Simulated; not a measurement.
A starting guess for BP:

```yaml
crystal:
  lattice:
    - [0.00000, 2.09757, 2.09757]
    - [2.09757, 0.00000, 2.09757]
    - [2.09757, 2.09757, 0.00000]
  atoms:
    - { symbol: P, position: [0.00000, 0.00000, 0.00000] }
    - { symbol: B, position: [0.50000, 0.50000, 0.50000] }
```

Problem. What pressure does the unnamed program at the r²SCAN level (PAW) find here?

Solution. 15.7 GPa.

Problem. Cell and atoms are relaxed under the start's symmetry. What changes?

Solution. The volume grows by 8.5 % and the energy changes by -35 meV/atom; space group Fm-3m. Structure at the end of this first relaxation, on a coarse k-mesh:
```yaml
crystal:
  lattice:
    - [0.00000, 2.15560, 2.15560]
    - [2.15560, 0.00000, 2.15560]
    - [2.15560, 2.15560, 0.00000]
  atoms:
    - { symbol: P, position: [0.00000, 0.00000, 0.00000] }
    - { symbol: B, position: [0.50000, 0.50000, 0.50000] }
```

The start of the workflow was typed in or built on a structure type; neither database checked (COD, Materials Project) lists it. It is not the phase usual at ambient conditions (space group No. 216). Symmetry was held in the r²SCAN relaxation; its stability against distortions is not shown here. Its formation energy is positive at this level, so the cell may be metastable or incomplete.

Potentials: the earlier of the program's two PAW sets. The files were generated under PBE; for other functionals the program regenerates the frozen cores, and for LDA and PBEsol the local potential too.
